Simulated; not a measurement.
SiRu:
```cif
data_RuSi
_chemical_formula_sum 'Si1 Ru1'
_space_group_name_H-M_alt 'Pm-3m'
_space_group_IT_number 221
_space_group_name_Hall '-P 4 2 3'
_cell_length_a 2.89318
_cell_length_b 2.89318
_cell_length_c 2.89318
_cell_angle_alpha 90.000
_cell_angle_beta 90.000
_cell_angle_gamma 90.000
loop_
_atom_site_label
_atom_site_type_symbol
_atom_site_symmetry_multiplicity
_atom_site_Wyckoff_symbol
_atom_site_fract_x
_atom_site_fract_y
_atom_site_fract_z
_atom_site_occupancy
Si1 Si 1 b 0.50000 0.50000 0.50000 1
Ru1 Ru 1 a 0.00000 0.00000 0.00000 1
```

Relaxed with LDA.

Question: Decompose the optical modes at the zone centre into irreducible representations, and say which are infrared and Raman allowed.

Answer: Point group m-3m: Γ_opt = T1u. Infrared: T1u. Raman: none.

Question: Assign frequencies (DFPT, the unnamed program at the LDA level (PAW)).

Answer: T1u 241 cm⁻¹.

The workflow started from a Materials Project entry (that database holds measured and hypothetical structures alike); the Crystallography Open Database copy checked does not list it. Its standing as an ambient phase is unchecked. The LDA relaxation kept the symmetry of its start; of distortions, only those at the zone centre were tested. The run is not spin-polarised. As this level gives no gap, phonon frequencies hold no LO–TO term and depend on the k-mesh and smearing (Fermi–Dirac, 0.1 eV here).

Potentials: the earlier of the program's two PAW sets. The files were generated under PBE; for other functionals the program regenerates the frozen cores, and for LDA and PBEsol the local potential too.
